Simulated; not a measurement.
**Relaxation: HfV2**

input.yaml:

```yaml
crystal:
  lattice:
    - [0.0, 3.707572, 3.707572]
    - [3.707572, 0.0, 3.707572]
    - [3.707572, 3.707572, 0.0]
  atoms:
    - { symbol: V, position: [0.625, 0.625, 0.625] }
    - { symbol: V, position: [0.125, 0.625, 0.625] }
    - { symbol: V, position: [0.625, 0.625, 0.125] }
    - { symbol: V, position: [0.625, 0.125, 0.625] }
    - { symbol: Hf, position: [0.0, 0.0, 0.0] }
    - { symbol: Hf, position: [0.25, 0.25, 0.25] }
  symmetry: { tolerance: 0.0003 }
kpoints:
  mp_grid: { grid: [8, 8, 8], shift: [0, 0, 0] }
magnetization:
  spin_polarized: false
scf:
  occupations: { method: fermi_dirac }
  lower_state_search: "off"
hamiltonian:
  pseudopotentials: { kind: paw }
  xc: pbe
basis:
  ecutwfc: 420
  fft_grid_basis: typed
relax:
  max_steps: 60
  cell: { p_target: 0.0 }
output:
  forces: true
  stress: true
  eigenvalues: true
  bader: true
  populations: true
  elf: true
  write_potential: true
  volumetric_format: npy
  dos:
    e_range: [-12, 8]
    de: 0.05
    projected: { site_lists: { Hf: [Hf], V: [V] } }
  write_density: true
checkpoint:
  read: saved_state
```

Launch command:

```bash
dft run input.yaml --threads 2 --pin off --max-ram 3584MiB --backend cpu --events-out ev --progress --plain --runs-dir out
```

Origin of the cell: a database entry, scaled a little.

The smearing width isn't typed, so it takes its default of 0.1 eV.

The saved state is a converged single point of the same cell.

Steps («new basis» is an SCF on plane waves selected anew at the same cell):

| step | ΔF (meV/atom) | max force component (eV/Å) | P (GPa) | volume (Å³) | SCF iterations | step was |
| --- | --- | --- | --- | --- | --- | --- |
| 1 | 0.0 | 0.000 | -4.50 | 101.93 | 6 | accepted |
| 2 | -5.0 | 0.000 | 3.20 | 96.40 | 6 | accepted |
| 3 | -8.4 | 0.000 | -0.14 | 98.63 | 6 | accepted |
| 4 | -8.4 | 0.000 | 0.00 | 98.53 | 6 | accepted |
| 5 | -8.2 | 0.000 | 0.00 | 98.53 | 7 | new basis |

Before:

Space group Fd-3m (No. 227); the run's cell has a = 5.243 Å, b = 5.243 Å, c = 5.243 Å, α = 60.00°, β = 60.00°, γ = 60.00°. Shortest distances: V–V 2.62 Å, Hf–V 3.07 Å, Hf–Hf 3.21 Å.

The relaxed structure.

Space group Fd-3m (No. 227); the run's cell has a = 5.184 Å, b = 5.184 Å, c = 5.184 Å, α = 60.00°, β = 60.00°, γ = 60.00°. Shortest distances: V–V 2.59 Å, Hf–V 3.04 Å, Hf–Hf 3.17 Å.

```
CELL_PARAMETERS angstrom
0.00000 3.66591 3.66591
3.66591 0.00000 3.66591
3.66591 3.66591 0.00000
ATOMIC_POSITIONS crystal
V 0.62500 0.62500 0.62500
V 0.12500 0.62500 0.62500
V 0.62500 0.62500 0.12500
V 0.62500 0.12500 0.62500
Hf 0.00000 0.00000 0.00000
Hf 0.25000 0.25000 0.25000
```

| Property | Result |
| --- | --- |
| Free energy lowered by | 8.2 meV/atom |
| Volume change | -3.33 % |
| Final pressure | 0.00 GPa |
| Relaxation steps listed | 5 |
| Formation energy (elements under the same functional, gases as molecules, uncorrected) | 0.034 eV/atom |

Caveats: no spin polarisation, so a magnetic state may lie lower; no spin-orbit coupling, though heavy elements are present; the relaxation held the start's symmetry, so the end may be a saddle point.

It ran for 69 s on 2 threads of AMD EPYC 7R43 64-Core Processor (Zen 3) (shared host), peak memory 0.58 GiB, from a saved density.
